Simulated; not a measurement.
La2O3 under compression: one row to predict

It was reached by relaxing an invented guess, and it needn't be the stable form of this composition.

Theory: DFT PBE, scalar-relativistic, plane waves, PAW. Cutoff 420 eV, Γ-centred 6×6×4 mesh (5-atom cell), Gaussian smearing of 0.02 eV, no spin polarisation.

```xyz
5
Lattice="3.9409 0.0000 0.0000 -1.9704 3.4129 0.0000 0.0000 0.0000 6.1866" Properties=species:S:1:pos:R:3 pbc="T T T"
La    0.0000    2.2753    4.6235
La    1.9704    1.1376    1.5631
O     1.9704    1.1376    5.2874
O     0.0000    2.2753    0.8992
O     0.0000    0.0000    3.0933
```

The cell was set to several volumes, with shape and atoms relaxed at each where symmetry leaves them free. Pressure is positive in compression, and energies count from the lowest row.

```
row  V (Å³/atom)  P (GPa)  ΔE (meV/atom)  gap on mesh (eV)
  1       14.645    17.53           98.9              3.82
  2       15.144    12.20           53.0              3.86
  3       15.643        ?              ?                 ?
  4       16.143     3.52            5.4              3.86
  5       16.642    -0.01            0.0              3.83
  6       17.141    -3.05            4.9              3.80
  7       17.640    -5.69           18.6              3.77
  8       18.306    -8.64           48.4              3.70
```

Question: Find B = −V·ΔP/ΔV from rows 4 and 6 and from rows 1 and 2, and from the two its slope B′ and its value B0 at zero pressure.

Answer: Rows 4 and 6 give −(16.143 + 17.141)/2 × (-3.05 − (3.52))/(17.141 − 16.143) = 109.6 GPa at a mean pressure of 0.24 GPa. Rows 1 and 2 give −(14.645 + 15.144)/2 × (12.20 − (17.53))/(15.144 − 14.645) = 159.1 GPa at a mean pressure of 14.87 GPa. So B′ = (159.1 − 109.6)/(14.87 − (0.24)) = 3.38 and B0 = 109.6 − 3.38 × (0.24) = 108.8 GPa. A third-order Birch–Murnaghan fit to all the energies gives B0 = 108.4 GPa and B′ = 3.7.

Question: Estimate the pressure and energy of row 3.

Answer: From row 5, V0 = 16.642 × (1 + (-0.01)/108.8) = 16.640 Å³/atom. Murnaghan's form P = (B0/B′)·[(V0/V)^B′ − 1] gives (108.8/3.38) × [(16.640/15.643)^3.38 − 1] = 7.48 GPa; the computed pressure is 7.57 GPa, so the estimate is off by -0.09 GPa. The work of compression from row 4, with the mean of the two pressures, gives ΔE = 5.4 + (7.48 + 3.52)/2 × (16.143 − 15.643)/160.2 × 1000 = 22.6 meV/atom (1 eV/Å³ = 160.2 GPa); the computed value is 22.4 meV/atom.

Question: Fit the gap against pressure through the other rows and estimate it at the computed pressure of row 3.

Answer: Over the 7 rows the mean pressure is 2.2657 GPa and the mean gap is 3.806 eV. The sums of products of deviations are S_xx = 548.9 and S_xy = 2.238, so the slope is 2.238/548.9 = 0.004077 (r = 0.69, rms misfit 0.04 eV). At 7.57 GPa the line gives 3.806 + (0.004077) × (7.57 − 2.2657) = 3.83 eV. The computed value is 3.88 eV, so the line is off by -0.05 eV, no more than the largest miss among the fitted rows (0.06 eV). The rows follow a line poorly: the gap bends, or the lowest transition changes along the series.

Kohn–Sham gaps at this level usually fall short of measured ones. All volumes keep the k mesh of the relaxed cell. A later test with randomly moved atoms came back to the same energy, though modes that don't fit the test's cell weren't probed.

Wall time of the runs with 5 atoms in the input, where recorded: PBE single point, 3.5 s; PBE fixed-volume relaxation (7 runs), 22 to 27 s each; PBE cell relaxation, 25 s. They ran on one thread of Arm Neoverse V1. Launch command: `dft run input.yaml --threads 1 --pin off --max-ram 2560MiB --backend cpu --events-out ev --progress --plain --runs-dir out`. This isn't a like-for-like benchmark. The hosts were shared, and the program was a development build.
